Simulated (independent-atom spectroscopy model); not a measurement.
# Eu₃Ti₂O₇: photoelectron survey

Material: Eu₃Ti₂O₇, density 7.054 g/cm³ (from a DFT-relaxed cell). Simulated survey. Each area is atoms × Dirac-Hartree-Slater cross section × dipole angular factor (unpolarised light) × TPP-2M mean free path, with flat transmission and tabulated elemental binding energies, so there are no chemical shifts. The TPP-2M gap parameter is set to 0, which shortens the paths if the solid is an insulator. At this photon energy non-dipole terms are ignored and TPP-2M is extrapolated. Listed are full shells bound by more than 14 eV, with kinetic energy above 150 eV and area above 1 % of the strongest (a doublet is listed only if both partners pass the cuts on binding and kinetic energy, and then whole if its stronger partner passes 1 %); Auger lines and the 2s levels of N, O and F are left out, and shallow levels are bands in real solids.

Conditions: photon energy 2984.3 eV, 45° between source and analyser.

| binding energy (eV) | assignment | relative intensity |
| --- | --- | --- |
| 22.0 | Eu 5p | 4.6 |
| 32.0 | Eu 5s | 1.6 |
| 32.6 | Ti 3p | 1.7 |
| 58.7 | Ti 3s | 1.5 |
| 127.7 | Eu 4d5/2 | 22.0 |
| 133.0 | Eu 4d3/2 | 15.6 |
| 257.0 | Eu 4p3/2 | 20.6 |
| 284.0 | Eu 4p1/2 | 10.7 |
| 360.0 | Eu 4s | 8.5 |
| 453.8 | Ti 2p3/2 | 8.5 |
| 460.2 | Ti 2p1/2 | 4.4 |
| 532.0 | O 1s | 16.7 |
| 560.9 | Ti 2s | 9.1 |
| 1127.5 | Eu 3d5/2 | 100.0 |
| 1158.6 | Eu 3d3/2 | 70.1 |
| 1481.0 | Eu 3p3/2 | 59.8 |
| 1614.0 | Eu 3p1/2 | 27.8 |
| 1800.0 | Eu 3s | 16.6 |

Q: How do the shares of the listed intensity compare with the atomic fractions?

A: Eu: 89.5 % of the intensity, 25.0 % of the atoms; Ti: 6.3 % of the intensity, 16.7 % of the atoms; O: 4.2 % of the intensity, 58.3 % of the atoms. Subshell cross sections and mean free paths differ from peak to peak.
